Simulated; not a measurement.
TbS:
```yaml
crystal:
  lattice:
    - [0.00000, 2.78424, 2.78424]
    - [2.78424, 0.00000, 2.78424]
    - [2.78424, 2.78424, 0.00000]
  atoms:
    - { symbol: Tb, position: [0.00000, 0.00000, 0.00000], spin: 5.8 }
    - { symbol: S, position: [0.50000, 0.50000, 0.50000] }
```

Relaxed with r²SCAN.

Problem. Tabulate the valence density and the electron localisation function along the shortest Tb–S contact (2.78 Å), plane-wave PAW r²SCAN.

Solution. 

```csv
distance from Tb (Å),density (e/Å³),ELF
0.28,15.94,0.28
0.42,9.93,0.64
0.56,5.59,0.78
0.70,3.00,0.79
0.84,1.56,0.71
0.97,0.80,0.51
1.11,0.43,0.23
1.25,0.28,0.11
1.39,0.26,0.17
1.53,0.32,0.43
1.67,0.43,0.70
1.81,0.61,0.82
1.95,0.84,0.85
2.09,1.06,0.82
2.23,1.14,0.71
2.37,0.96,0.43
2.51,0.55,0.11
```

The density is the valence pseudo-density with augmentation charge, so density and ELF within about 1 Å of a nucleus are not all-electron values.

Space group Fm-3m (rock salt). The workflow started from an entry of the Crystallography Open Database (COD). Whether it is the stable phase at ambient conditions was not checked. The cell was relaxed with r²SCAN under the symmetry of its start; whether a distortion lowers the energy is not shown. Magnetic state: ferromagnetic, the only order run, not a proven ground state. The cell computed holds one magnetic atom, so no antiferromagnetic order was within reach. The 4f shell is in the valence, and the state reached may lie above the lowest one. Other orbital occupations within this spin state were not tried. No Hubbard U is applied. Scalar-relativistic: spin–orbit coupling is off unless named, which matters more the heavier the elements.

Potentials: the later of the program's two PAW sets.
